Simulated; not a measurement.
Input file for the unnamed code:

Unnamed-code input:
```yaml
crystal:
  lattice:
    - [4.2047643964, 0.0, 0.0]
    - [0.0, 4.2047643964, 0.0]
    - [0.0, 0.0, 4.2047643964]
  atoms:
    - { symbol: Cs, position: [0.0, 0.0, 0.0] }
    - { symbol: Cl, position: [0.5, 0.5, 0.5] }
kpoints:
  mp_grid: { grid: [7, 7, 7] }
basis: { xc_grid: 2 }
hamiltonian:
  xc: pbe
  pseudopotentials: { kind: paw }
scf:
  occupations: { method: gaussian, width: 0.01 }
relax:
  f_tol: 0.002
  max_steps: 60
  cell: { stress_tol: 0.004 }
output: { eigenvalues: true }
```

Output (shortened):

```
Relaxation: its limit of steps is 60 (relax.max_steps)
Pseudopotentials: kind: paw
Pseudopotential: Cs, paw, valence charge 9
Pseudopotential: Cl, paw, valence charge 7
Functional definition: PBE
Crystal: 2 atoms, lattice volume = 74.340 Å³
Basis set: ecut = 420 eV, 1419 PW (Γ), exchange–correlation on 60×60×60 points (8 copies of the dense FFT grid, shifted against one another)
Bands: 12, of which v1, the nominal top of the filled ones, is band 8 counted from 1 (7 counted from 0)
Symmetry: 48 space group operations
Space group: Pm-3m (ITA 221), of the structure as read, at distance tolerance 4.2e-5 Å
k-points: 20 of 343
Initial wavefunctions: pseudopotential atomic-orbital guess
Eigensolver: davidson
Functional: x = pbe(κ = 0.804, μ = 0.2195149727645171), c = pbe(β = 0.06672455060314922)
SCF iter   1: F=—  HF=-6754.133553 eV  |F-HF|=—  |Δ(HF+E_count)|=         —  Δρ=2.64e-4  dr2=6.21e-5  ethr=1.77e-3  ⟨swp⟩=8.1  Hψ=1710  notcnv=0
all-band conjugate gradients solve this SCF's bands
preconditioner: auto → none
SCF iter   2: F=—  HF=-6754.133950 eV  |F-HF|=—  |Δ(HF+E_count)|=   3.96e-4  Δρ=1.59e-4  dr2=2.32e-5  ethr=3.88e-7  ⟨swp⟩=3.1  Hψ=757  notcnv=0
SCF iter   3: F=—  HF=-6754.134034 eV  |F-HF|=—  |Δ(HF+E_count)|=   8.50e-5  Δρ=1.42e-4  dr2=2.45e-5  ethr=1.45e-7  ⟨swp⟩=2.0  Hψ=460  notcnv=0
SCF iter   4: F=—  HF=-6754.134025 eV  |F-HF|=—  |Δ(HF+E_count)|=   9.04e-6  Δρ=3.04e-5  dr2=6.67e-7  ethr=1.45e-7  ⟨swp⟩=2.0  Hψ=304  notcnv=0
SCF iter   5: F=—  HF=-6754.134027 eV  |F-HF|=—  |Δ(HF+E_count)|=   1.07e-6  Δρ=9.39e-6  dr2=1.31e-7  ethr=4.17e-9  ⟨swp⟩=2.0  Hψ=380  notcnv=0
SCF iter   6: F=-6754.134026 eV  HF=-6754.134026 eV  |F-HF|=5.33e-9  |Δ(HF+E_count)|=   1.06e-8  Δρ=2.39e-6  dr2=8.90e-9  ethr=6.25e-10  ⟨swp⟩=4.2  Hψ=815  notcnv=0
SCF 1 converged in 6 iterations: F = -6754.134026 eV  dr2 = 8.90e-9
relax step   1: F+E_penalty+E_count = -6754.13402649 eV  Δ(F+E_penalty+E_count) = +0.000e0 eV  max|allowed force component| = 0.0 eV/Å  Δτ_max = 0.0000 Å  P = +0.014 GPa  Ω = 74.340 Å³  (6 SCF iters, dr2 threshold 1.00e-7 eV, accepted)
density extrapolation: transplant  |δρ|_rms = 1.651e-2 e/Å³  SAD shift = 1.136e-4 e/Å³
Crystal: 2 atoms, lattice volume = 74.367 Å³
Initial density: handed on by an earlier stage of this run
Initial wavefunctions: those handed on with the density
iter 1 solved again at ethr=7.46e-10 eV; its pass at ethr=3.10e-3 eV (dr2=1.19e-7 eV) is discarded
SCF iter   1: F=—  HF=-6754.134031 eV  |F-HF|=—  |Δ(HF+E_count)|=         —  Δρ=7.15e-6  dr2=9.04e-8  ethr=7.46e-10  ⟨swp⟩=2.2  Hψ=1830  notcnv=0
preconditioner: auto → none
SCF iter   2: F=—  HF=-6754.134028 eV  |F-HF|=—  |Δ(HF+E_count)|=   2.42e-6  Δρ=4.30e-6  dr2=1.20e-8  ethr=5.65e-10  ⟨swp⟩=2.0  Hψ=400  notcnv=0
SCF iter   3: F=—  HF=-6754.134028 eV  |F-HF|=—  |Δ(HF+E_count)|=   1.42e-9  Δρ=1.74e-6  dr2=1.72e-9  ethr=7.51e-11  ⟨swp⟩=2.0  Hψ=316  notcnv=0
SCF iter   4: F=-6754.134028 eV  HF=-6754.134028 eV  |F-HF|=4.00e-11  |Δ(HF+E_count)|=   2.44e-9  Δρ=1.73e-7  dr2=1.94e-11  ethr=2.98e-12  ⟨swp⟩=4.3  Hψ=793  notcnv=0
SCF 2 converged in 4 iterations: F = -6754.134028 eV  dr2 = 1.94e-11
relax step   2: F+E_penalty+E_count = -6754.13402824 eV  Δ(F+E_penalty+E_count) = -1.751e-6 eV  max|allowed force component| = 0.0 eV/Å  Δτ_max = 0.0000 Å  P = +0.009 GPa  Ω = 74.367 Å³  energy of the carried Pulay correction = -1.174e-7 eV  (4 SCF iters, dr2 threshold 4.77e-10 eV, accepted)
density extrapolation: transplant  |δρ|_rms = 1.651e-2 e/Å³  SAD shift = 1.866e-4 e/Å³
Crystal: 2 atoms, lattice volume = 74.411 Å³
iter 1 solved again at ethr=3.02e-9 eV; its pass at ethr=3.10e-3 eV (dr2=4.83e-7 eV) is discarded
SCF iter   1: F=—  HF=-6754.134032 eV  |F-HF|=—  |Δ(HF+E_count)|=         —  Δρ=1.45e-5  dr2=3.96e-7  ethr=3.02e-9  ⟨swp⟩=2.1  Hψ=1822  notcnv=0
preconditioner: auto → none
SCF iter   2: F=—  HF=-6754.134029 eV  |F-HF|=—  |Δ(HF+E_count)|=   2.49e-6  Δρ=7.99e-6  dr2=4.19e-8  ethr=2.47e-9  ⟨swp⟩=2.0  Hψ=400  notcnv=0
SCF iter   3: F=—  HF=-6754.134029 eV  |F-HF|=—  |Δ(HF+E_count)|=   5.70e-9  Δρ=2.98e-6  dr2=5.35e-9  ethr=2.62e-10  ⟨swp⟩=2.0  Hψ=316  notcnv=0
SCF iter   4: F=-6754.134029 eV  HF=-6754.134029 eV  |F-HF|=5.55e-11  |Δ(HF+E_count)|=   1.97e-9  Δρ=2.10e-7  dr2=3.36e-11  ethr=1.15e-12  ⟨swp⟩=3.4  Hψ=1012  notcnv=0
SCF 3 converged in 4 iterations: F = -6754.134029 eV  dr2 = 3.36e-11
relax step   3: F+E_penalty+E_count = -6754.13402923 eV  Δ(F+E_penalty+E_count) = -9.940e-7 eV  max|allowed force component| = 0.0 eV/Å  Δτ_max = 0.0000 Å  P = +0.000 GPa  Ω = 74.411 Å³  energy of the carried Pulay correction = -3.103e-7 eV  (4 SCF iters, dr2 threshold 1.84e-10 eV, accepted)
Crystal: 2 atoms, lattice volume = 74.411 Å³
Initial wavefunctions: pseudopotential atomic-orbital guess (no wavefunctions were taken with the density)
iter 1 solved again at ethr=1.73e-6 eV; its pass at ethr=3.10e-3 eV (dr2=2.76e-4 eV) is discarded
SCF iter   1: F=—  HF=-6754.134034 eV  |F-HF|=—  |Δ(HF+E_count)|=         —  Δρ=1.61e-6  dr2=1.51e-9  ethr=1.73e-6  ⟨swp⟩=3.0  Hψ=2349  notcnv=0
preconditioner: auto → none
SCF iter   2: F=—  HF=-6754.134029 eV  |F-HF|=—  |Δ(HF+E_count)|=   4.88e-6  Δρ=1.14e-6  dr2=1.30e-9  ethr=9.47e-12  ⟨swp⟩=4.0  Hψ=632  notcnv=0
SCF iter   3: F=—  HF=-6754.134029 eV  |F-HF|=—  |Δ(HF+E_count)|=  8.34e-10  Δρ=5.98e-7  dr2=2.76e-10  ethr=8.12e-12  ⟨swp⟩=2.2  Hψ=335  notcnv=0
SCF iter   4: F=—  HF=-6754.134029 eV  |F-HF|=—  |Δ(HF+E_count)|=  5.68e-10  Δρ=3.63e-7  dr2=8.31e-11  ethr=1.73e-12  ⟨swp⟩=2.5  Hψ=366  notcnv=0
SCF iter   5: F=—  HF=-6754.134029 eV  |F-HF|=—  |Δ(HF+E_count)|=  4.82e-10  Δρ=8.36e-8  dr2=4.12e-12  ethr=5.19e-13 (applied; sched 1.00e-12)  ⟨swp⟩=2.0  Hψ=393  notcnv=0
SCF iter   6: F=—  HF=-6754.134029 eV  |F-HF|=—  |Δ(HF+E_count)|=  2.09e-11  Δρ=4.61e-8  dr2=1.28e-12  ethr=2.57e-14 (applied; sched 1.00e-12)  ⟨swp⟩=2.2  Hψ=357  notcnv=0
SCF iter   7: F=—  HF=-6754.134029 eV  |F-HF|=—  |Δ(HF+E_count)|=  5.46e-12  Δρ=2.75e-8  dr2=4.46e-13  ethr=8.00e-15 (applied; sched 1.00e-12)  ⟨swp⟩=2.2  Hψ=347  notcnv=0
SCF iter   8: F=—  HF=-6754.134029 eV  |F-HF|=—  |Δ(HF+E_count)|=  4.55e-12  Δρ=1.56e-8  dr2=1.39e-13  ethr=2.79e-15 (applied; sched 1.00e-12)  ⟨swp⟩=2.5  Hψ=384  notcnv=0
SCF iter   9: F=-6754.134029 eV  HF=-6754.134029 eV  |F-HF|=0.00e0  |Δ(HF+E_count)|=  9.09e-13  Δρ=6.70e-9  dr2=2.55e-14  ethr=1.00e-12  ⟨swp⟩=4.0  Hψ=793  notcnv=0
SCF 4 converged in 9 iterations: F = -6754.134029 eV  dr2 = 2.55e-14
relax step   4: F+E_penalty+E_count = -6754.13402938 eV  Δ(F+E_penalty+E_count) = -1.492e-7 eV  max|allowed force component| = 0.0 eV/Å  Δτ_max = 0.0000 Å  P = +0.000 GPa  Ω = 74.411 Å³  stress off target by 8.43e-5 GPa  SCF on the basis re-selected at this cell (its energy is not comparable with the rows above)  (9 SCF iters)
basis re-selected at this cell: Δ(F+E_penalty+E_count) = -1.492e-7 eV, ΔP = +0.000 GPa vs the last step
the relaxation is at rest under the 48 symmetry operations that the run kept from its start: a minimum is not shown …
SCF converged after 9 iterations
Free energy (F): -6754.134029 eV
Harris-Foulkes:  -6754.134029 eV  (|F-HF|=0.00e0)
Internal energy: -6754.134029 eV  (E = F + TS)
E sigma→0 (E₀):  -6754.134029 eV
Fermi energy:    5.024388 eV
--- Per-component energies (eV) ---
  E_band       = -62.278539
  E_kinetic    = 303.971189
  E_local      = -450.273788  (includes V_loc(G=0)·N_el)
  E_nonlocal   = 58.505093
  E_hartree    = 146.412178
  E_xc         = -282.415867
  E_vxc        = -249.723995  (∫ρ·V_xc dr)
  E_paw        = -5725.989952  (= ΣΔE_a)
  E_vpaw       = -17.581486  (= ΣTr[D̂ρ^β])
  E_aug_tail   = 0.000088  (compensation charges beyond the density's cutoff)
  E_ewald      = -804.342971
  E_smearing   =  0.000000  (= −TS)
  E_closure    = 0.000000  (closes the sum)
  Σ components = -6754.134029   (vs F -6754.134029, Δ=0.00e0)
  [band-id]    e_kinetic+e_local+e_nonlocal+2·e_hartree+e_vxc+e_vpaw+e_augmentation_tail = -62.278542   (vs E_band -62.278539, Δ=-2.85e-6)
--- Forces (eV/Å), atoms counted from 1 ---
  atom   1  Cs     0.00000000     0.00000000     0.00000000
  atom   2  Cl     0.00000000     0.00000000     0.00000000
  max |Σ_I F_I| component: 0.0 eV/Å
--- Stress (GPa, compression-positive) ---
        0.000084       0.000000       0.000000
        0.000000       0.000084       0.000000
        0.000000       0.000000       0.000084
  P = ⅓ Tr σ = 0.0001 GPa (0.001 kbar)
  The stress holds the Pulay correction. Without it, at fixed plane waves, as pw.x and ABINIT print it: P = -0.0006 GPa
  The stress includes an estimate of the error left by incomplete SCF convergence (largest component 0.0000 GPa).
--- Band table (eV; the first three rows and the last of 20) ---
  k-point 0: bands = ["-16.9300", "-9.5781", "-3.4593", "-3.4593", "-3.4593", "2.5208", "2.5208", "2.5208", "7.5279", "7.9663", "7.9663", "12.3308"]
  k-point 1: bands = ["-16.9182", "-9.5822", "-3.5582", "-3.4386", "-3.4386", "2.2835", "2.4878", "2.4878", "7.9702", "8.0926", "8.4017", "12.1521"]
  k-point 2: bands = ["-16.8913", "-9.5928", "-3.7637", "-3.3911", "-3.3911", "1.8297", "2.4113", "2.4113", "8.4385", "8.9141", "9.5766", "11.8944"]
  k-point 19: bands = ["-16.7665", "-9.4426", "-3.9218", "-3.9056", "-3.9056", "1.6304", "1.6304", "1.7123", "10.3579", "10.7188", "10.7188", "12.2657"]
  band table: 12 of 12 bands, residual norms ≤ 1.0e-3 eV
--- Relaxed structure (3 steps of the walk, 3 accepted, 1 SCFs on fresh bases) ---
  F+E_penalty+E_count = -6754.13402938 eV   max|allowed force component| = 0.0 eV/Å   (the final SCF, on the basis selected at the relaxed cell)
to start a new deck from the relaxed geometry:
  cell:  # Å, volume = 74.4110 Å³
    - [4.206095633181186, 0.0, 0.0]
    - [0.0, 4.206095633181186, 0.0]
    - [0.0, 0.0, 4.206095633181186]
  atoms:
    - { symbol: Cs, position: [0.0, 0.0, 0.0] }
    - { symbol: Cl, position: [0.5, 0.5, 0.5] }
```

Cost: very roughly 5 core-seconds on shared cores.

Symmetry was held in the PBE relaxation. Spin–orbit coupling is left out wherever it is not named.

Potentials: the later of the program's two PAW sets.

The unnamed code is a plane-wave DFT program.
